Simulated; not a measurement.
Cu2SnHgSe3S, settings compared

Run with:

```bash
dft run input.yaml --threads 1 --pin off --max-ram 2560MiB --backend cpu --events-out ev --progress --plain --runs-dir out
```

The input file (plane waves):

```yaml
crystal:
  lattice:
    - [0.034092, 5.729449, 0.093757]
    - [5.824744, 0.034092, -0.072306]
    - [3.000237, 2.789941, -5.705479]
  atoms:
    - { symbol: Sn, position: [0.507692, 0.505237, 0.990684] }
    - { symbol: Se, position: [0.397794, 0.403429, 0.725345] }
    - { symbol: Se, position: [0.597581, 0.113719, 0.277638] }
    - { symbol: S, position: [0.879582, 0.887047, 0.7208] }
    - { symbol: Se, position: [0.125933, 0.600086, 0.273134] }
    - { symbol: Cu, position: [0.746908, 0.24506, 0.504288] }
    - { symbol: Cu, position: [0.247738, 0.747957, 0.505574] }
    - { symbol: Hg, position: [0.988867, 0.001252, 0.003619] }
kpoints:
  mp_grid: { grid: [4, 4, 3], shift: [0.0, 0.5, 0.0] }
magnetization:
  spin_polarized: true
scf:
  occupations: { method: fermi_dirac }
hamiltonian:
  pseudopotentials: { kind: paw }
  xc: lda
basis:
  ecutwfc: 420
output:
  forces: true
  stress: true
  eigenvalues: true
```

Origin of the cell: a cell with a point defect, so it need not be a known compound.

The smearing width isn't typed, so it takes its default of 0.1 eV.

Output of this run (shortened):

```
Pseudopotentials: kind: paw
Pseudopotential: Sn, paw, valence charge 14, recommended cutoff 420 eV (normal), Sn.paw
Pseudopotential: Se, paw, valence charge 16, recommended cutoff 420 eV (normal), Se.paw
Pseudopotential: S, paw, valence charge 6, recommended cutoff 420 eV (normal), S.paw
Pseudopotential: Cu, paw, valence charge 19, recommended cutoff 420 eV (normal), Cu.paw
Pseudopotential: Hg, paw, valence charge 20, recommended cutoff 420 eV (normal), Hg.paw
Functional definition: SPW92
  exchange = slater_x
  correlation = pw_c
Crystal: 8 atoms, lattice volume = 190.678 Å³
Basis set: ecut = 420 eV, 3737 PW (Γ)
Bands: 76, of which v1, the nominal top of the filled ones, is band 63 counted from 1 (62 counted from 0)
Symmetry: 1 space group operations
Space group: P1 (ITA 1), of the structure as read, at distance tolerance 5.8e-5 Å
[… 17 lines left out …]
Initial density: superposition of atomic densities (chi_scale 0.1, normalization cell, long waves kept (reshape's long-wave potential 0.01 eV rms))
Functional: x = slater, c = lda
SCF iter   1: F=—  HF=-49535.386997 eV  Δρ=1.75e-2  dr2=3.34e0  dr2_m=0.00e0  M=0.000 μB ∫|m|=0.000 μB
SCF iter   2: F=—  HF=-49534.785682 eV  Δρ=1.24e-2  dr2=1.15e0  dr2_m=0.00e0  M=0.000 μB ∫|m|=0.000 μB
SCF iter   3: F=—  HF=-49530.910587 eV  Δρ=3.71e-2  dr2=1.35e0  dr2_m=1.10e0  M=3.514 μB ∫|m|=3.576 μB  defer=87
SCF iter   4: F=—  HF=-49534.264020 eV  Δρ=2.69e-2  dr2=4.53e-1  dr2_m=9.46e-1  M=0.040 μB ∫|m|=0.247 μB  defer=126
SCF iter   5: F=—  HF=-49534.395312 eV  Δρ=2.14e-2  dr2=3.50e-1  dr2_m=3.29e-1  M=0.048 μB ∫|m|=0.185 μB  defer=192
[… 4 lines left out …]
SCF iter  10: F=—  HF=-49534.434381 eV  Δρ=1.07e-4  dr2=1.31e-4  dr2_m=0.00e0  M=0.000 μB ∫|m|=0.000 μB  defer=63
SCF iter  11: F=—  HF=-49534.434416 eV  Δρ=1.60e-4  dr2=1.40e-4  dr2_m=0.00e0  M=0.000 μB ∫|m|=0.000 μB  defer=63
SCF iter  12: F=—  HF=-49534.434387 eV  Δρ=3.64e-5  dr2=7.55e-6  dr2_m=0.00e0  M=0.000 μB ∫|m|=0.000 μB  defer=63
SCF iter  13: F=—  HF=-49534.434405 eV  Δρ=2.46e-5  dr2=3.15e-6  dr2_m=0.00e0  M=0.000 μB ∫|m|=0.000 μB  defer=63
SCF iter  14: F=-49534.434404 eV  HF=-49534.434404 eV  Δρ=1.92e-6  dr2=3.09e-8  dr2_m=0.00e0  M=0.000 μB ∫|m|=0.000 μB
SCF 1 converged in 14 iterations: F = -49534.434404 eV  dr2 = 3.09e-8
SCF converged after 14 iterations
Magnetization: 0.0000 μB (63.0000 up, 63.0000 down)
Absolute magnetization: 0.0000 μB (∫|ρ↑−ρ↓|)
Spin contamination: 0.0000 ħ² per cell (⟨S²⟩ above its minimum at these occupations)
Per-site moments (μB) at R_I (Å): [(0.0, 1.019566), (0.0, 0.959694), (0.0, 0.988466), (0.0, 0.950458), (0.0, 1.012568), (0.0, 0.950458), (0.0, 0.959694), (0.0, 1.081947)]
Free energy (F): -49534.434404 eV
Harris-Foulkes:  -49534.434404 eV  (|F-HF|=5.64e-9)
Internal energy: -49534.419948 eV  (E = F + TS)
E sigma→0 (E₀):  -49534.427176 eV
Entropy (-TS):   -0.014456 eV (-1.807 meV/atom)
Fermi energy:    8.658747 eV
--- Per-component energies (eV) ---
  E_band       = -2780.770685
  E_kinetic    = 1856.007125
  E_local      = -23539.511392  (includes V_loc(G=0)·N_el)
  E_nonlocal   = -877.933016
  E_hartree    = 10926.240486
  E_xc         = -1178.460229
  E_vxc        = -969.057933  (∫ρ·V_xc dr)
  E_paw        = -22903.798357  (= ΣΔE_a)
  E_vpaw       = -1102.756887  (= ΣTr[D̂ρ^β])
  E_aug_tail   = -0.000553  (compensation charges beyond the density's cutoff)
  E_ewald      = -13825.669608
  E_core_change = 8.705595  (= ΣΔE_core)
  E_smearing   = -0.014456  (= −TS)
[… 5 lines left out …]
  atom   4  S     -0.181835     0.076937     0.158389
  atom   5  Se     0.152756    -0.198272    -0.538275
  atom   6  Cu    -0.128710     0.164122    -0.062063
  atom   7  Cu     0.310494    -0.486980    -0.018342
  atom   8  Hg    -0.143376    -0.045451     0.247328
  max |Σ_I F_I| component: 4.71e-6 eV/Å
--- Stress (GPa, compression-positive) ---
       -3.073582      -0.581668       0.584119
       -0.581668      -2.534335      -2.167427
        0.584119      -2.167427      -2.424656
  P = ⅓ Tr σ = -2.6775 GPa (-26.775 kbar)
```

The same input was run again with these changes:

1. `basis.xc_grid` default → 1
2. `scf.mixing.preconditioner` default → none
3. `scf.eigensolver.kind` default → davidson; `basis.precision` default → f64; `basis.ecutrho_ratio` default → 4
4. `magnetization` { spin_polarized: true } → { spin_polarized: true, spin_orbit: true }; `hamiltonian.pseudopotentials` { kind: paw } → { kind: nc }; `scf.max_iter` default → 60; typed moments: none

| run | end | SCF iterations | P (GPa) | max force component (eV/Å) | moment (μB) | ΔE(σ→0) (meV/atom) |
| --- | --- | --- | --- | --- | --- | --- |
| base | converged | 14 | -2.68 | 1.005 | 0.00 | 0 |
| 1 | converged | 14 | -2.68 | 1.005 | 0.00 | 0.00 |
| 2 | converged | 15 | -2.68 | 1.005 | 0.00 | 0.00 |
| 3 | converged | 14 | -2.68 | 1.005 | 0.00 | 0.00 |
| 4 | input refused | 0 | – | – | – | – |

Energies are compared only where functional, datasets, charge and starting cell are the same.


The base run took 32 s of wall time on 1 CPU thread(s) of a shared host, from the program's own first density.
